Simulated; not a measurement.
The relaxed structure here is a generated cell of Si2W: the first start was made by a random draw of sites in a space group, and the end was not matched to a known phase here, so it may be hypothetical. Known forms of Si2W include space group No. 139.

The end point of a relaxation of Si2W. Level of theory: r2SCAN (plane waves to 500 eV, PAW, scalar-relativistic).

```cif
data_Si6W3
_chemical_formula_sum 'Si6 W3'
_space_group_name_H-M_alt 'P 1'
_space_group_IT_number 1
_cell_length_a 5.83076
_cell_length_b 5.83076
_cell_length_c 5.78840
_cell_angle_alpha 90.000
_cell_angle_beta 90.000
_cell_angle_gamma 90.000
loop_
_space_group_symop_operation_xyz
  'x, y, z'
loop_
_atom_site_label
_atom_site_type_symbol
_atom_site_fract_x
_atom_site_fract_y
_atom_site_fract_z
_atom_site_occupancy
Si1 Si 0.20966 0.20966 0.50000 1
Si2 Si 0.79034 0.79034 0.50000 1
Si3 Si 0.20966 0.79034 0.50000 1
Si4 Si 0.79034 0.20966 0.50000 1
Si5 Si 0.00000 0.00000 0.80387 1
Si6 Si 0.00000 0.00000 0.19613 1
W1 W 0.50000 0.50000 0.50000 1
W2 W 0.00000 0.50000 0.29124 1
W3 W 0.50000 0.00000 0.70876 1
```

Task: Determine the symmetry and give the standard cell with its independent sites.

Result: Space group P-4m2 (No. 115); a = 5.8308 Å, b = 5.8308 Å, c = 5.7884 Å, α = 90.00°, β = 90.00°, γ = 90.00°

| atom | site | symmetry | x | y | z |
|---|---|---|---|---|---|
| Si | 4i | ..2 | 0.2097 | 0.2097 | 0.5000 |
| Si | 2e | 2mm. | 0.0000 | 0.0000 | 0.1961 |
| W | 1c | -4m2 | 0.5000 | 0.5000 | 0.5000 |
| W | 2g | 2mm. | 0.0000 | 0.5000 | 0.2912 |

Task: Give the shortest distances between elements (the closest pairs, up to four, under 3.6 Å).

Result: Si–Si 2.27 Å; Si–W 2.39 Å; W–W 3.16 Å.

```json
{
  "volume_per_atom": "21.87 Å³",
  "band_gap": "zero (metallic)",
  "Density of states at the Fermi level": "about 0.77 states/eV/atom (0.05 eV Fermi–Dirac broadening, 8×8×8 k-mesh)"
}
```

No spin polarisation in the result.

The run could not lose the symmetry of its start: the end is stationary, and may be a saddle point rather than a minimum.
